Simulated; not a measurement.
Polymorphs of Ti, each relaxed with the unnamed program at the PBEsol level (PAW):

A: P6/mmm
a = 4.514 Å, b = 4.514 Å, c = 2.799 Å, α = 90.00°, β = 90.00°, γ = 120.00°

```csv
atom,site,symmetry,x,y,z
Ti,1a,6/mmm,0.0000,0.0000,0.0000
Ti,2d,-6m2,0.3333,0.6667,0.5000
```

B: diamond (Fd-3m)
a = 5.8645 Å, b = 5.8645 Å, c = 5.8645 Å, α = 90.00°, β = 90.00°, γ = 90.00°

| atom | site | symmetry | x | y | z |
|---|---|---|---|---|---|
| Ti | 8b | -43m | 0.5000 | 0.5000 | 0.5000 |

Task: Rank these by energy per atom at 0 K (lowest first), as PBEsol gives it.

Result: A (+0 meV/atom), B (+2280 meV/atom)

Spin orders computed, not proven ground states: B ferromagnetic. Typed or built starts, not in the databases checked: B. Not the usual ambient phase: A; B. Unstable at this level: B. All cells were relaxed under the symmetry of their starts (and spin orders); stability against distortions was not tested throughout. Rows with no word on spin ran without spin polarisation.

Energies hold the estimated change up to a 700 eV cutoff; steps of a few meV lie near the error of the meshes.

Potentials: the earlier of the program's two PAW sets. The files were generated under PBE; for other functionals the program regenerates the frozen cores, and for LDA and PBEsol the local potential too.
